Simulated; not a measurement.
## RaCd in the CsCl-type structure

Computed with an electronic-structure code (plane waves, PAW, 600 eV cutoff): PBEsol, scalar-relativistic, no spin polarisation, Γ-centred 8×8×8 mesh, 0.05 eV Gaussian smearing; PAW files: the program's generated set soft_2.

```xyz
2
Lattice="4.2594 0.0000 0.0000 0.0000 4.2594 0.0000 0.0000 0.0000 4.2594" Properties=species:S:1:pos:R:3 pbc="T T T"
Ra    0.0000    0.0000    0.0000
Cd    2.1297    2.1297    2.1297
```

The structure was built from a prototype; whether the compound forms in it isn't claimed.

The cell above was scaled in volume, its shape and atoms being fixed by the lattice's symmetry. Energies are counted from the cell above.

```csv
V (Å³/atom),ΔE (meV/atom),P (GPa)
37.09,4.4,0.95
37.87,1.0,0.46
38.64,0.0,0.01
39.41,?,?
40.18,3.8,-0.72
```

(1) Fill in the withheld row.

(2) What do the points give for the equilibrium volume, the bulk modulus and its pressure derivative (third-order Birch–Murnaghan)?

Answers:

(1) ΔE (meV/atom): 1.1, P (GPa): -0.38.

(2) V0 = 38.61 Å³/atom, B0 = 21 GPa, B0′ isn't fixed: the energies give 7.3, and a fit of the pressures differs by over 0.35.

B0·V0 = 21.2 GPa × 38.61 Å³ = 5.10 eV/atom sets the scale: near the minimum ΔE ≈ ½ B0 V0 x², with x = V/V0 − 1, and a pressure of 0.21 GPa squeezes the volume by about 1 %. At the ends of the curve: x = −3.9 % predicts 3.9 meV/atom and the run gives 4.4; x = +4.1 % predicts 4.3 meV/atom and the run gives 3.8. The lopsidedness is anharmonic: atoms resist being pushed together more than being pulled apart.

These numbers lack spin–orbit coupling. The run is a metal.

Run times: 5 of the runs behind this (PBEsol single point; inputs of 2 atoms) needed 1.6 to 5.4 s of wall time each (median 1.8 s), on 4 threads (processor not recorded). The program was a development build.
